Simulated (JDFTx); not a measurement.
- surface = Ta2C(1 0 -1 0), Ta outermost, slab composition Ta6C3
- bulk = Ta2C, P-3m1, lattice of mp-7088 (not re-optimised)
- slab = 9 atoms in 9 planes, 1x1, 7.2 Å between the outermost planes
- in-plane cell = 3.115 × 4.939 Å, 15.39 Å²
- cell height = 23.2 Å
- sampling = 8×4×1 k mesh, Fermi smearing 0.01 Ha, no spin polarisation

Whether this polymorph is the ambient one wasn't checked. Neither spin polarisation nor a larger cell was tried.

Level of theory: PBE, GBRV ultrasoft potentials, plane waves to 20/100 Ha; code: a modified build of JDFTx. Vacuum. The outer atoms relax from bulk positions, keeping the cell's symmetry; the lattice is not PBE's own optimum in this code, and that strain can shift the moves by a few hundredths of an ångström. Input:

```
lattice \
  5.8862891217 0.0000000000 0.0000000000 \
  0.0000000000 9.3339242474 0.0000000000 \
  0.0000000000 0.0000000000 43.8416460913
coords-type Lattice
ion C 0.7500000000 0.0000000000 -0.1162747380 1
ion C 0.2500000000 0.0000000000 0.0000000000 0
ion C 0.7500000000 0.0000000000 0.1162747380 1
ion Ta 0.2500000000 0.2539000000 -0.1550329840 1
ion Ta 0.2500000000 0.7461000000 -0.0775164920 0
ion Ta 0.7500000000 0.2539000000 -0.0387582460 0
ion Ta 0.7500000000 0.7461000000 0.0387582460 0
ion Ta 0.2500000000 0.2539000000 0.0775164920 0
ion Ta 0.2500000000 0.7461000000 0.1550329840 1
ion-species pseudo/c_pbe_v1.2.upf
ion-species pseudo/ta_pbe_v1.upf
elec-cutoff 20 100
elec-ex-corr gga-PBE
coulomb-interaction Slab 001
coulomb-truncation-embed 0 0 0
kpoint-folding 8 4 1
elec-smearing Fermi 0.01
lcao-params 10
elec-n-bands 60
electronic-scf nIterations 100 energyDiffThreshold 1e-07
ionic-minimize nIterations 10 energyDiffThreshold 1e-5 knormThreshold 4e-4
dump-name vac.$VAR
dump End State Ecomponents EigStats BandEigs Forces ElecDensity IonicPositions Fillings Kpoints Dtot
```

Task: How far do the free atoms of the upper face move along the normal, and how much energy is released?

Result: Ta (atom 9) -0.20 Å, C (atom 3) 0.09 Å (positive: outward). The free energy falls by 0.588 eV per cell, 306 mJ/m².
